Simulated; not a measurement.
The end point of a relaxation of CuAu3. Computed with PBEsol (plane waves to 420 eV, PAW, scalar-relativistic).

```xyz
4
Lattice="3.9738 0.0000 0.0000 0.0000 3.9738 0.0000 0.0000 0.0000 3.9738" Properties=species:S:1:pos:R:3 pbc="T T T"
Cu     0.0000     0.0000     0.0000
Au     1.9869     1.9869     0.0000
Au     0.0000     1.9869     1.9869
Au     1.9869     0.0000     1.9869
```

Task: Find the space group and the Wyckoff positions (tolerance 0.01 Å).

Result: Space group Pm-3m (No. 221); a = 3.9738 Å, b = 3.9738 Å, c = 3.9738 Å, α = 90.00°, β = 90.00°, γ = 90.00°

```
atom  site  symmetry       x       y       z
----  ----  --------  ------  ------  ------
Cu      1a      m-3m  0.0000  0.0000  0.0000
Au      3c    4/mm.m  0.0000  0.5000  0.5000
```

This is the Cu3Au type.

Task: Give the shortest distances between elements (the closest pairs, up to four, under 3.6 Å).

Result: Au–Cu 2.81 Å; Au–Au 2.81 Å.

```yaml
volume_per_atom: 15.69 Å³
band_gap: no gap (metallic)
Density of states at the Fermi level: about 0.29 states/eV/atom (0.05 eV Fermi–Dirac broadening, 12×12×12 k-mesh)
```

No spin polarisation in the result.

The run could not lose the symmetry of its start; a randomly shaken copy of 4 atoms returns to this structure.

All atoms sit on sites fixed by symmetry, so only the cell could relax.
